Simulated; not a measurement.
PdSb₂:
```yaml
crystal:
  lattice:
    - [6.69342, 0.00000, 0.00000]
    - [0.00000, 6.69342, 0.00000]
    - [0.00000, 0.00000, 26.00000]
  atoms:
    - { symbol: Pd, position: [0.00000, 0.00000, 0.50000] }
    - { symbol: Pd, position: [0.50000, 0.50000, 0.50000] }
    - { symbol: Sb, position: [0.14175, 0.64175, 0.50000] }
    - { symbol: Sb, position: [0.85825, 0.35825, 0.50000] }
    - { symbol: Sb, position: [0.64175, 0.85825, 0.50000] }
    - { symbol: Sb, position: [0.35825, 0.14175, 0.50000] }
```
Free-standing layer in the xy plane with vacuum along z and no interaction between images.

Relaxed with r²SCAN+D4.

### Question
Tabulate the total density of states from r²SCAN+D4 (plane waves, PAW).

### Answer
States/eV per cell of 6 atoms, means over 0.25 eV bins, energy of the bin centre from the valence-band maximum.

| E (eV) | total |
|---|---|
| -7.90 | 6.40 |
| -7.65 | 3.56 |
| -7.40 | 0.00 |
| -7.15 | 0.00 |
| -6.90 | 0.00 |
| -6.65 | 0.00 |
| -6.40 | 0.00 |
| -6.15 | 0.00 |
| -5.90 | 0.00 |
| -5.65 | 0.00 |
| -5.40 | 0.00 |
| -5.15 | 0.00 |
| -4.90 | 0.35 |
| -4.65 | 6.36 |
| -4.40 | 6.45 |
| -4.15 | 3.03 |
| -3.90 | 2.45 |
| -3.65 | 3.63 |
| -3.40 | 4.46 |
| -3.15 | 5.57 |
| -2.90 | 16.28 |
| -2.65 | 12.31 |
| -2.40 | 15.42 |
| -2.15 | 2.46 |
| -1.90 | 3.19 |
| -1.65 | 14.69 |
| -1.40 | 3.69 |
| -1.15 | 4.67 |
| -0.90 | 5.01 |
| -0.65 | 5.36 |
| -0.40 | 6.14 |
| -0.15 | 6.45 |
| 0.10 | 0.04 |
| 0.35 | 0.18 |
| 0.60 | 1.28 |
| 0.85 | 2.15 |
| 1.10 | 3.72 |
| 1.35 | 5.64 |
| 1.60 | 4.86 |
| 1.85 | 4.77 |
| 2.10 | 1.77 |
| 2.35 | 1.17 |
| 2.60 | 1.00 |
| 2.85 | 1.00 |
| 3.10 | 1.04 |
| 3.35 | 0.85 |
| 3.60 | 0.77 |
| 3.85 | 0.69 |
| 4.10 | 2.34 |
| 4.35 | 2.79 |
| 4.60 | 3.25 |
| 4.85 | 4.70 |
| 5.10 | 8.17 |

Space group P4/mbm (planar pentagonal (Cairo)-type). The layer was typed in or built on a layer type; whether it exists free-standing was not checked. It is flat by the symmetry kept. The cell was relaxed with r²SCAN+D4 under the symmetry of its start; its stability against distortions is not shown here. No spin polarisation was allowed. Spin–orbit coupling is left out wherever it is not named.

Potentials: the later of the program's two PAW sets.
